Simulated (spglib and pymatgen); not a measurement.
Space group Pm-3m (No. 221); a = b = c = 4.4645 Å, α = β = γ = 90.00°

```csv
atom,site,symmetry,x,y,z
Sc,3c,4/mm.m,0.0000,0.5000,0.5000
In,1a,m-3m,0.0000,0.0000,0.0000
N,1b,m-3m,0.5000,0.5000,0.5000
```

The cell is strained by -2 % along [001]; perpendicular directions and fractional coordinates are kept.

Problem. Which space group has the crystal after this change?

Solution. Tetragonal, point group 4/mmm (order 16, from 48), Pearson symbol tP5. (No energy is implied.) Sites in one of the equivalent settings:

Space group P4/mmm (No. 123); a = b = 4.464 Å, c = 4.375 Å, α = β = γ = 90.00°

| atom | site | symmetry | x | y | z |
|---|---|---|---|---|---|
| Sc | 1c | 4/mmm | 0.5000 | 0.5000 | 0.0000 |
| Sc | 2e | mmm. | 0.0000 | 0.5000 | 0.5000 |
| In | 1a | 4/mmm | 0.0000 | 0.0000 | 0.0000 |
| N | 1d | 4/mmm | 0.5000 | 0.5000 | 0.5000 |

Coordinates from mp-31055 of the Materials Project (computed, not measured). Analysis: spglib and pymatgen, 0.01 Å.
